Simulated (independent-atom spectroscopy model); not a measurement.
Calculated core-loss signals from Born partial cross sections, each subshell integrated from its own tabulated edge; fine structure, white lines and giant resonances are missing. Listed are K, p, d and f edges from 35 to 3200 eV; where a pair is split by more than 0.35 of the window only the lower edge is given, and overlap of windows is ignored. Conditions: 100 keV beam, collection semi-angle 20 mrad, window 200 eV.

Problem. Every element of the compound shows at least one peak. Which elements are present, and in what ratio?

```csv
edge (eV),relative intensity
49,100.0
399,30.0
1303,0.13
```

In this model the signal per atom, relative to the largest, is 1.00 for the peak at 49, 0.0600 for the peak at 399.

Solution. MgSc₅. Assignments: 49 Mg L2,3, 399 Sc L2,3, 1303 Mg K. Intensity over signal per atom gives Mg 100.0/1.00 ≈ 100, Sc 30.0/0.0600 ≈ 500, in the ratio 1 : 5.
